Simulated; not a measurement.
Input:

AlAs:
```cif
data_AlAs
_chemical_formula_sum 'Al1 As1'
_space_group_name_H-M_alt 'P 1'
_space_group_IT_number 1
_cell_length_a 4.01771
_cell_length_b 4.01771
_cell_length_c 4.01771
_cell_angle_alpha 60.000
_cell_angle_beta 60.000
_cell_angle_gamma 60.000
loop_
_space_group_symop_operation_xyz
  'x, y, z'
loop_
_atom_site_label
_atom_site_type_symbol
_atom_site_fract_x
_atom_site_fract_y
_atom_site_fract_z
_atom_site_occupancy
Al1 Al 0.00000 0.00000 0.00000 1
As1 As 0.25000 0.25000 0.25000 1
```

This is the HSE06-relaxed structure.

Question: All from the unnamed program at the HSE06 level (PAW), unless another level is named. Estimate the smallest direct gap on the standard path.

Answer: 2.86 eV.

Question: What about the fundamental gap (indirect, not the direct one above) with spin–orbit coupling?

Answer: 1.99 eV (at the special points and the edges found without it).

Question: Next, the valence-band maximum?

Answer: at Γ.

Space group F-43m (zinc blende). The HSE06 relaxation kept the symmetry of its start. The hybrid was solved on a coarse mesh, the path and, where they were found, the r²SCAN edge points; its band edges are the extreme levels among these. Spin–orbit coupling is left out wherever it is not named.

Potentials: the earlier of the program's two PAW sets. The files were generated under PBE; for other functionals the program regenerates the frozen cores, and for LDA and PBEsol the local potential too.
